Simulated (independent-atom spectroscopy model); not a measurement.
## Simulated characterisation of Rb₂ThF₆

Density 5.516 g/cm³ (from a cell in the Crystallography Open Database); formula mass 517 g/mol; mass fractions Rb 33.1 %, Th 44.9 %, F 22.1 %.

**X-ray optical constants.** With n = 1 − δ + iβ, δ and β are computed by summing Henke factors over the formula unit; they are rough near edges. The attenuation length counts photoabsorption alone, and no critical angle is given where β exceeds 0.3 δ.

```tsv
hν (eV)	δ	β	attenuation length (μm)	critical angle (°)
95.4	2.502e-02	1.526e-02	0.0678	–
303	5.025e-03	2.334e-03	0.140	–
524.9	1.885e-03	8.779e-04	0.214	–
2984.3	9.477e-05	1.605e-05	2.06	0.789
4510.8	4.492e-05	8.305e-06	2.63	0.543
6930.3	1.975e-05	1.955e-06	7.28	0.360
12398.4	6.082e-06	2.366e-07	33.6	0.200
```

The total electron density is 1.40 per Å³.

**Photon attenuation.** Computed as the mass-weighted sum of elemental attenuation coefficients from the Elam tables.

```csv
hν (keV),μ/ρ (cm²/g),half-value layer (mm),photo (%),coherent (%),incoherent (%)
2.69,1111,0.00113,99.4,0.6,0.0
10,96.69,0.0130,96.7,3.2,0.1
15,34.43,0.0365,93.7,6.0,0.2
39.6,11.75,0.107,94.1,4.9,0.9
40,11.44,0.110,94.0,5.0,1.0
50,6.396,0.196,91.8,6.4,1.8
122.1,2.030,0.619,90.0,4.6,5.4
143,1.392,0.903,87.3,5.1,7.6
300,0.2844,4.42,62.8,6.5,30.7
661.7,0.09585,13.1,28.4,4.3,67.3
```

**Electron mean free paths.** Computed with TPP-2M (inelastic) and free-atom Dirac partial waves (elastic, transport); the effective attenuation length for overlayers is L = λ(1 − 0.738 ω) with albedo ω = λ/(λ + λ_tr). The TPP-2M gap parameter is set to 0, which shortens the paths if the solid is an insulator. Both formulas are extrapolated above 2 keV.

TPP-2M valence count per formula unit: 48; free-electron plasmon energy 20.6 eV.

```tsv
energy (eV)	inelastic λ (nm)	elastic (nm)	transport (nm)	albedo	attenuation length (nm)
100	0.499	0.347	0.839	0.373	0.362
327	0.890	0.673	2.49	0.263	0.717
700	1.50	0.986	5.18	0.225	1.25
1200	2.25	1.35	9.47	0.192	1.93
1400	2.54	1.48	11.3	0.183	2.20
2690	4.27	2.21	26.0	0.141	3.82
5000	7.10	3.31	60.9	0.104	6.55
8000	10.5	4.56	121	0.080	9.90
```
